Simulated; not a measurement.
Relaxed hypothetical MoTe$_{2}$ (fluorite type, space group Fm-3m):

```xyz
3
Lattice="0.0000 3.2804 3.2804 3.2804 0.0000 3.2804 3.2804 3.2804 0.0000" Properties=species:S:1:pos:R:3 pbc="T T T"
Mo     0.0000     0.0000     0.0000
Te     1.6402     1.6402     1.6402
Te     4.9206     4.9206     4.9206
```

Scan: atom 1 (Mo, nearest neighbour Te at 2.841 Å; its periodic images, 4.6 Å or more away, move with it) is displaced along Cartesian [110], direction (0.707, 0.707, 0.000) in Cartesian axes, by s. The other atoms stay.

Computed with PBEsol (plane waves to 420 eV, PAW, scalar-relativistic). k mesh 10×10×10 (Γ-centred), Fermi-Dirac smearing 0.05 eV. The energy includes the smearing's −TS. With partly filled bands, energies and forces of such displacements shift with the k mesh and the smearing. MoTe2 is run without spin polarisation. MoTe2 was placed on the fluorite prototype; in this space group it isn't among the measured cells at hand, so it is a hypothetical phase, unless it forms under other conditions. MoTe2 was relaxed with its symmetry unable to fall. Spin-orbit coupling is left out, though Te is heavy. The zero of ΔE is the undisplaced structure.

The scan covers s from -0.850 to 0.850 Å in 11 points.

Task: Is the energy the same for equal positive and negative displacements?

Result: Even: the same for both signs. With its periodic images moving along, the atom's site symmetry in this cell is m-3m.

Task: What is the energy change at s = 0.850 Å?

Result: 3825 meV/cell.

Task: What force acts on the atom along the line at s = -0.850 Å?

Result: 12.1 eV/Å.

Task: What is the force constant k = d²E/ds² of this move at s = 0?

Result: 5.27 eV/Å².

(For displaced atoms, the force is minus the slope of the energy, and its curvature is a force constant, which sets phonon frequencies.)
